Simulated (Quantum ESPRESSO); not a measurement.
Band energies of Ca$_{3}$PN

```
Ca3PN
1.0
    4.71166     0.00000     0.00000
    0.00000     4.71166     0.00000
    0.00000     0.00000     4.71166
N P Ca
1 1 3
Direct
  0.50000   0.50000   0.50000
  0.00000   0.00000   0.00000
  0.50000   0.00000   0.50000
  0.00000   0.50000   0.50000
  0.50000   0.50000   0.00000
```

norm-conserving PBEsol (Quantum ESPRESSO, 84 Ry, without SOC); path ΓXMΓRX,MR; energies in eV from the valence-band maximum.

```
k (1/Å)  point  band 16  band 17  band 18  band 19  band 20  band 21  band 22  band 23
-------  -----  -------  -------  -------  -------  -------  -------  -------  -------
0.00         Γ    -1.24    -1.24     0.00     0.00     0.00     0.76     0.76     1.37
0.44              -1.71    -1.24    -1.24    -0.76    -0.76     1.51     1.89     2.12
0.67         X    -2.11    -1.19    -1.19    -0.99    -0.99     1.88     2.34     2.42
0.89              -2.39    -1.28    -1.25    -1.23    -1.06     2.16     2.52     2.81
1.33         M    -3.06    -1.50    -1.50    -1.34    -1.27     2.78     3.11     3.11
1.71              -2.48    -1.58    -1.29    -1.12    -1.00     2.10     2.51     2.79
2.28         Γ    -1.24    -1.24     0.00     0.00     0.00     0.76     0.76     1.37
2.61              -1.71    -1.66    -1.08    -0.59    -0.59     1.58     1.58     2.05
2.94              -2.30    -2.30    -1.43    -1.36    -1.36     2.59     2.59     2.94
3.27              -2.69    -2.69    -1.70    -1.70    -1.68     2.54     2.56     2.56
3.43         R    -2.75    -2.75    -1.73    -1.73    -1.73     2.45     2.45     2.45
3.75              -2.69    -2.36    -1.64    -1.61    -1.57     2.70     2.79     2.84
4.06              -2.54    -1.48    -1.38    -1.29    -1.21     2.46     2.64     2.97
4.37         X    -2.11    -1.19    -1.19    -0.99    -0.99     1.88     2.34     2.42
4.37         M    -3.06    -1.50    -1.50    -1.34    -1.27     2.78     3.11     3.11
4.54              -3.02    -1.54    -1.54    -1.52    -1.40     2.78     3.06     3.06
5.04         R    -2.75    -2.75    -1.73    -1.73    -1.73     2.45     2.45     2.45
```

The PBEsol gap is direct, 0.76 eV at Γ.

The cell is held in this high symmetry; tilts and polar distortions were not searched.

Geometry of the Materials Project entry, not relaxed at this level.
